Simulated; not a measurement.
A run. Input:

Input:
```yaml
crystal:
  lattice:
    - [-1.9248490457, 1.9248490457, 4.869129166]
    - [1.9248490457, -1.9248490457, 4.869129166]
    - [1.9248490457, 1.9248490457, -4.869129166]
  atoms:
    - { symbol: Y, position: [0.0, 0.0, 0.0] }
    - { symbol: Co, position: [0.75, 0.25, 0.5] }
    - { symbol: Co, position: [0.25, 0.75, 0.5] }
    - { symbol: Si, position: [0.6295123144, 0.6295123144, 0.0] }
    - { symbol: Si, position: [0.3704876856, 0.3704876856, 0.0] }
kpoints:
  mp_grid: { grid: [15, 15, 15] }
  band_path:
    path:
      - [[0.0, 0.0, 0.0], [0.0, 0.0, 0.5], [0.25, 0.25, 0.25], [0.0, 0.5, 0.0], [0.0, 0.0, 0.0], [0.5, 0.5, -0.5], [0.2890688628, 0.7109311372, -0.2890688628]]  # Γ-X-P-N-Γ-M-S
      - [[-0.2890688628, 0.2890688628, 0.2890688628], [0.0, 0.0, 0.0]]  # S_0-Γ
      - [[0.0, 0.0, 0.5], [-0.0781377256, 0.0781377256, 0.5]]  # X-R
      - [[0.5, 0.5, -0.0781377256], [0.5, 0.5, -0.5]]  # G-M
    npoints: 12
hamiltonian:
  xc: r2scan
  pseudopotentials: { kind: paw }
scf:
  n_extra_bands: 10
  convergence: { dr2_threshold: 0.0000000001 }
  occupations: { method: gaussian, width: 0.05 }
checkpoint: { write: metal.run }
output:
  forces: true
  stress: true
  eigenvalues: true
  cutoff_correction: 700 eV
  dos:
    e_range: [-15.0, 12.0]
    de: 0.05
    nscf_kmesh: { grid: [23, 23, 23] }
    projected: { site_lists: { cell: [Co, Si, Y] } }
```

Output (shortened):

```
basis.fft_grid_basis auto: the FFT boxes are laid along the combinations [[1, 0, 1], [0, 1, 1], [0, 0, 1]] of the cell's own vectors, 3.850, 3.850 and 5.578 Å …
Pseudopotential: Y, paw, valence charge 11
Pseudopotential: Co, paw, valence charge 17
Pseudopotential: Si, paw, valence charge 4
Functional definition: r2SCAN
Crystal: 5 atoms, lattice volume = 72.161 Å³
Basis set: ecut = 500 eV, 1805 PW (Γ), FFT grids on a1+a3, a2+a3, a3, exchange–correlation on 120×120×180 points (64 copies of the dense FFT grid, shifted against one another)
Bands: 37, of which v1, the nominal top of the filled ones, is band 27 counted from 1 (26 counted from 0)
Symmetry: 16 space group operations
Space group: I4/mmm (ITA 139), of the structure as read, at distance tolerance 4.2e-5 Å
k-points: 288 of 3375
SCF iter   1: F=—  HF=-15404.677041 eV  |F-HF|=—  |Δ(HF+E_count)|=         —  Δρ=2.17e-2  dr2=2.96e-1  dr2_τ=1.02e-1  ethr=1.77e-3  ⟨swp⟩=5.8  Hψ=43638  notcnv=0  defer=119
preconditioner: auto → Kerker (q_TF=auto, 2.592 Å⁻¹)
SCF iter   2: F=—  HF=-15404.822229 eV  |F-HF|=—  |Δ(HF+E_count)|=   1.45e-1  Δρ=2.22e-2  dr2=2.09e-1  dr2_τ=2.24e-3  ethr=5.59e-4  ⟨swp⟩=2.4  Hψ=19140  notcnv=0  defer=891
SCF iter   3: F=—  HF=-15404.801302 eV  |F-HF|=—  |Δ(HF+E_count)|=   2.09e-2  Δρ=8.57e-3  dr2=5.52e-2  dr2_τ=3.11e-4  ethr=3.95e-4  ⟨swp⟩=2.1  Hψ=14769  notcnv=0  defer=891
SCF iter   4: F=—  HF=-15404.796785 eV  |F-HF|=—  |Δ(HF+E_count)|=   4.52e-3  Δρ=2.54e-3  dr2=3.43e-3  dr2_τ=1.55e-4  ethr=1.04e-4  ⟨swp⟩=1.9  Hψ=11830  notcnv=0  defer=891
SCF iter   5: F=—  HF=-15404.797233 eV  |F-HF|=—  |Δ(HF+E_count)|=   4.48e-4  Δρ=1.26e-3  dr2=9.37e-4  dr2_τ=5.35e-5  ethr=6.48e-6  ⟨swp⟩=2.3  Hψ=14987  notcnv=0  defer=884
SCF iter   6: F=—  HF=-15404.797244 eV  |F-HF|=—  |Δ(HF+E_count)|=   1.12e-5  Δρ=7.64e-4  dr2=3.96e-4  dr2_τ=2.82e-6  ethr=1.77e-6  ⟨swp⟩=2.3  Hψ=14092  notcnv=0  defer=884
SCF iter   7: F=—  HF=-15404.797240 eV  |F-HF|=—  |Δ(HF+E_count)|=   4.36e-6  Δρ=1.37e-4  dr2=1.89e-5  dr2_τ=8.02e-7  ethr=7.46e-7  ⟨swp⟩=1.2  Hψ=10087  notcnv=0  defer=877
SCF iter   8: F=—  HF=-15404.797248 eV  |F-HF|=—  |Δ(HF+E_count)|=   8.41e-6  Δρ=5.24e-5  dr2=1.83e-6  dr2_τ=2.69e-8  ethr=3.56e-8  ⟨swp⟩=2.1  Hψ=14066  notcnv=0  defer=877
SCF iter  12: F=-15404.797247 eV  HF=-15404.797247 eV  |F-HF|=3.64e-12  |Δ(HF+E_count)|=  1.09e-11  Δρ=2.60e-7  dr2=4.10e-11  dr2_τ=1.63e-12  ethr=1.00e-12  ⟨swp⟩=10.1  Hψ=47307  notcnv=0
SCF 1 converged in 12 iterations: F = -15404.797247 eV  dr2 = 4.10e-11
NSCF: frozen V_eff on 112 k-points
NSCF: frozen V_eff on 936 k-points
SCF converged after 12 iterations
Free energy (F): -15404.797247 eV
Harris-Foulkes:  -15404.797247 eV  (|F-HF|=3.64e-12)
Internal energy: -15404.794937 eV  (E = F + TS)
E sigma→0 (E₀):  -15404.796092 eV
Entropy (-TS):   -0.002311 eV (-0.462 meV/atom)
Estimated correction to a cutoff of 700 eV: -0.005284 eV
Fermi energy:    14.025559 eV
--- Per-component energies (eV) ---
  E_band       = -700.815781
  E_kinetic    = 1310.344823
  E_local      = -8627.040897  (includes V_loc(G=0)·N_el)
  E_nonlocal   = 1010.905527
  E_hartree    = 3712.013788
  E_xc         = -593.089254
  E_vxc        = -791.947073  (∫ρ·V_xc dr)
  E_paw        = -6929.795436  (= ΣΔE_a)
  E_vpaw       = -1073.454446  (= ΣTr[D̂ρ^β])
  E_aug_tail   = 0.000076  (compensation charges beyond the density's cutoff)
  E_vtau       = 46.349219  (kinetic-family band-sum trace: ∫τ·v_τ [+ j·A + Jᵃ·Aᵃ] dr)
  E_ewald      = -5287.236333
  E_core_change = -0.897232  (= ΣΔE_core)
  E_smearing   = -0.002311  (= −TS)
  E_closure    = 0.000000  (closes the sum)
  Σ components = -15404.797247   (vs F -15404.797247, Δ=0.00e0)
  [band-id]    e_kinetic+e_local+e_nonlocal+2·e_hartree+e_vxc+e_vpaw+e_augmentation_tail+e_vtau = -700.815193   (vs E_band -700.815781, Δ=5.88e-4)
--- Forces (eV/Å), atoms counted from 1 ---
  atom   1  Y      0.00000000     0.00000000     0.00000000
  atom   2  Co     0.00000000     0.00000000     0.00000000
  atom   3  Co     0.00000000     0.00000000     0.00000000
  atom   4  Si     0.00000000     0.00000000     0.00107823
  atom   5  Si     0.00000000     0.00000000    -0.00107823
  max |Σ_I F_I| component: 6.51e-17 eV/Å
--- Stress (GPa, compression-positive) ---
       -0.000702       0.000000       0.000000
        0.000000      -0.000702       0.000000
        0.000000       0.000000      -0.002073
  P = ⅓ Tr σ = -0.0012 GPa (-0.012 kbar)
--- Band table (eV; the first three rows and the last of 288) ---
  k-point 0: bands = ["-84.4112", "-84.3997", "-46.3550", "-46.3550", "-46.2888", "-46.2888", "-46.1261", "-46.1116", "-29.5993", "-8.9913", "-8.9519", "-8.9519", "2.2963", "6.8488", "7.8692", "10.5077", "10.5077", "10.9703", "11.0128", "11.7661", "11.7661", …
  k-point 1: bands = ["-84.4110", "-84.4000", "-46.3553", "-46.3518", "-46.2921", "-46.2886", "-46.1258", "-46.1119", "-29.5983", "-8.9891", "-8.9622", "-8.9593", "2.3937", "6.8297", "7.9542", "10.3676", "10.5193", "10.9995", "11.0286", "11.5142", "11.8602", …
  k-point 2: bands = ["-84.4103", "-84.4007", "-46.3563", "-46.3430", "-46.3012", "-46.2878", "-46.1248", "-46.1128", "-29.5956", "-8.9898", "-8.9830", "-8.9802", "2.6733", "6.7853", "8.1794", "10.0452", "10.5556", "10.8956", "11.0065", "11.1390", "12.0430", …
  k-point 287: bands = ["-84.4111", "-84.3999", "-46.3543", "-46.3542", "-46.2896", "-46.2896", "-46.1260", "-46.1118", "-29.5982", "-9.0149", "-8.9615", "-8.9507", "3.8450", "3.9591", "9.0466", "10.4260", "10.4578", "11.0290", "11.1835", "11.3123", …
```

Cost: roughly 6 core-minutes on shared cores.

The workflow started from a Materials Project entry (that database holds measured and hypothetical structures alike); the Crystallography Open Database copy checked does not list it. Whether it is the stable phase at ambient conditions was not checked. Symmetry was held in the r²SCAN relaxation; its stability against distortions is not shown here. No spin polarisation was allowed. Scalar-relativistic: spin–orbit coupling is off unless named, which matters more the heavier the elements.

Potentials: the later of the program's two PAW sets.

The program is a plane-wave DFT code.
